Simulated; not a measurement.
Relaxed Ti₃AlC (anti-perovskite):

```
CELL_PARAMETERS angstrom
      8.21147     0.00000     0.00000
      4.10574     4.10574     0.00000
      0.00000     0.00000     4.10574
ATOMIC_POSITIONS crystal
  Ti 0.00000 0.50000 0.00000
  Ti 0.50000 0.50000 0.00000
  Ti 0.75000 0.50000 0.50000
  Ti 0.25000 0.50000 0.50000
  Ti 0.25000 0.00000 0.50000
  Ti 0.75000 0.00000 0.50000
  Al 0.00000 0.00000 0.00000
  Al 0.50000 0.00000 0.00000
  C  0.00000 0.50000 0.50000
  C  0.50000 0.50000 0.50000
```

The atoms are displaced by Q × the pattern below (from a DFPT mode at M = (0.5, 0.5, 0.0), largest move 1; Q in Å), at fixed cell. It is one choice among 2 degenerate patterns. (q is in reciprocal vectors of the primitive cell; the cell shown is doubled to hold the pattern.)

| atom | x | y | z |
|---|---|---|---|
| Ti1 | 0.334 | 0.000 | 0.000 |
| Ti2 | -0.334 | 0.000 | 0.000 |
| Al7 | 0.000 | -1.000 | 0.000 |
| Al8 | 0.000 | 1.000 | 0.000 |
| C9 | -0.121 | 0.000 | 0.000 |
| C10 | 0.121 | 0.000 | 0.000 |

Atoms not listed stay in place.

Level of theory: LDA (plane waves to 420 eV, PAW, scalar-relativistic). k mesh 11×11×11 (Γ-centred), Fermi-Dirac smearing 0.05 eV. Energies are smeared free energies. With partly filled bands, energies and forces of such displacements shift with the k mesh and the smearing. This structure of Ti3AlC comes from the Materials Project and wasn't matched to a measured cell, so whether it has been observed is unchecked. Ti3AlC is run without spin polarisation. Ti3AlC was relaxed with its symmetry unable to fall; another mode at M comes out weakly imaginary (25i cm⁻¹ by DFPT), so at this level the cubic structure is a saddle, not a minimum. The zero of ΔE is the undisplaced structure. The last digit holds for this mesh only.

```json
[
 {"Q (Å)": "-0.1000", "ΔE (meV/cell)": "97.4"},
 {"Q (Å)": "-0.0833", "ΔE (meV/cell)": "67.5"},
 {"Q (Å)": "-0.0667", "ΔE (meV/cell)": "withheld"},
 {"Q (Å)": "-0.0500", "ΔE (meV/cell)": "24.3"},
 {"Q (Å)": "-0.0333", "ΔE (meV/cell)": "10.8"},
 {"Q (Å)": "-0.0167", "ΔE (meV/cell)": "2.7"},
 {"Q (Å)": "0.0000", "ΔE (meV/cell)": "0.0"},
 {"Q (Å)": "0.0167", "ΔE (meV/cell)": "2.7"},
 {"Q (Å)": "0.0333", "ΔE (meV/cell)": "10.8"},
 {"Q (Å)": "0.0500", "ΔE (meV/cell)": "24.3"},
 {"Q (Å)": "0.0667", "ΔE (meV/cell)": "withheld"},
 {"Q (Å)": "0.0833", "ΔE (meV/cell)": "67.5"},
 {"Q (Å)": "0.1000", "ΔE (meV/cell)": "97.4"}
]
```

Q: Fit an even polynomial form (powers 2, 4) to the given rows and predict ΔE at Q = 0.0667.

A: Least squares on the 11 given rows: ΔE = (9710)·Q² + (2895)·Q⁴, in meV/cell with Q in Å; root-mean-square residual 0.02 meV/cell. At 0.0667 the fit gives 43.3 meV/cell; the calculation gives 43.2 meV/cell, so the two agree within the rounding of Q and ΔE. The quadratic term alone would give 43.2 meV/cell: the curve is almost harmonic here, and the rounded rows fix the Q⁴ coefficient only roughly.

(A displaced cell: forces are minus the slopes of the energy, force constants its curvatures, and phonons follow from these.)
